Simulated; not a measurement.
AlN:
```
AlN
1.0
    0.00000     2.00548     2.00548
    2.00548     0.00000     2.00548
    2.00548     2.00548     0.00000
Al N
1 1
Cartesian
  2.00548   2.00548   2.00548
  0.00000   0.00000   0.00000
```

A property workflow with the unnamed program at the LDA level (PAW), all on one shared machine, so costs are rough. They are CPU times relative to one bare SCF run on the 12×12×12 mesh. Most of their spread comes from the kind of step, since the meshes differ little.

```json
[
 {"step": "first relaxation (coarse mesh)", "k-mesh, cutoff": "10×10×10, 420 eV", "relative cost": "6"},
 {"step": "final relaxation", "k-mesh, cutoff": "12×12×12, 420 eV", "relative cost": "3"},
 {"step": "SCF, bands and DOS", "k-mesh, cutoff": "12×12×12, 420 eV", "relative cost": "5"},
 {"step": "effective masses", "k-mesh, cutoff": "12×12×12, 420 eV", "relative cost": "1"},
 {"step": "elastic tensor (finite strains)", "k-mesh, cutoff": "12×12×12, 420 eV", "relative cost": "9"},
 {"step": "phonons at Γ (DFPT) with ε∞, Born charges and Raman tensors", "k-mesh, cutoff": "12×12×12, 420 eV", "relative cost": "100"},
 {"step": "phonon dispersion (DFPT) with ε∞, Born charges", "k-mesh, cutoff": "10×10×10 (q 5×5×5), 420 eV", "relative cost": "100"},
 {"step": "six volumes for the equation of state", "k-mesh, cutoff": "12×12×12, 420 eV", "relative cost": "6"}
]
```

Two routes to the bulk modulus. The equation of state gives 277 GPa at cost 6; the elastic tensor gives K_Reuss = 277 GPa at cost 9, with the shear constants besides. The costs lie within a factor of two. The moduli differ by 0.2 %.

Space group Fm-3m (rock salt). This is a known high-pressure phase of the composition, computed here at zero pressure and temperature. The cell was relaxed with LDA under the symmetry of its start; phonons on a q-mesh show no instability.

Potentials: the later of the program's two PAW sets.
